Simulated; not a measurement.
Crystals of one structure type (zinc blende), relaxed and computed with HSE06 in a plane-wave PAW code.

```
crystal       a (Å)    gap (eV)  B₀ by P(V) fit (GPa)                               spin order and moments (μB)
-------  ----------  ----------  --------------------  --------------------------------------------------------
BN       (withheld)  (withheld)            (withheld)                                        not spin-polarised
AlN           4.366        4.56                   212                                        not spin-polarised
VN            4.516        0.13                   197  ferromagnetic; net 1.00 per atom; largest site about 2.3
GaN           4.498        3.00                   198                                        not spin-polarised
```

What belongs in the gaps?


- BN, a (Å): 3.596
- BN, gap (eV): 5.81
- BN, B₀ by P(V) fit (GPa): 404

Spin orders computed, not proven ground states: VN, zinc blende ferromagnetic. Zinc blende is not the usual ambient phase of any of the four: AlN and GaN are usually wurtzite, BN hexagonal and VN rock salt. All cells were relaxed under the symmetry of their starts (and spin orders); stability against distortions was not tested throughout. Spin–orbit coupling is left out wherever it is not named.

Potentials: the later of the program's two PAW sets.
